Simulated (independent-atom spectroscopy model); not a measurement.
# X-ray reflectivity of TiO₂ / HfO₂ / La / Au / GaN

Simulated: specular X-ray reflectivity by Parratt recursion with Névot-Croce roughness and Henke factors; no beam divergence or background; θ is the grazing angle of incidence, not 2θ. Photon energy 10000 eV; layers from the top.

| layer | density (g/cm³) | thickness (nm) | roughness of its top (nm) |
| --- | --- | --- | --- |
| TiO₂ | 4.04 | 12.4 | 0.64 |
| HfO₂ | 8.62 | 3.71 | 0.22 |
| La | 5.26 | 28.9 | 0.35 |
| Au | 18.02 | 6.72 | 0.33 |
| GaN | 6.15 | substrate | 0.3 |

```csv
θ (°),log₁₀ R
0.07,-0.01
0.09,-0.01
0.11,-0.02
0.13,-0.02
0.15,-0.03
0.17,-0.03
0.19,-0.04
0.21,-0.06
0.23,-0.11
0.25,-0.29
0.27,-0.53
0.29,-2.15
0.31,-1.47
0.33,-0.94
0.35,-0.66
0.37,-1.36
0.39,-0.94
0.41,-0.61
0.43,-0.95
0.45,-1.49
0.47,-1.03
0.49,-1.08
0.51,-1.22
0.53,-1.42
0.55,-2.02
0.57,-1.67
0.59,-1.47
0.61,-1.84
0.63,-3.27
0.65,-2.50
0.67,-2.46
0.69,-2.72
0.71,-2.79
0.73,-2.87
0.75,-2.68
0.77,-2.74
0.79,-2.89
0.81,-2.34
0.83,-2.17
0.85,-2.45
0.87,-2.80
0.89,-2.39
0.91,-2.33
0.93,-2.64
0.95,-2.77
0.97,-2.61
0.99,-2.75
1.01,-3.12
1.03,-3.12
1.05,-3.17
```

The reflectivity stays below one half from 0.27° on. Away from its ends the grid shows 9 minima deeper than 0.02 in log₁₀ R, and log₁₀ R is -3.2 at 1.05°. Above the critical angle this step would barely resolve the fastest fringes.
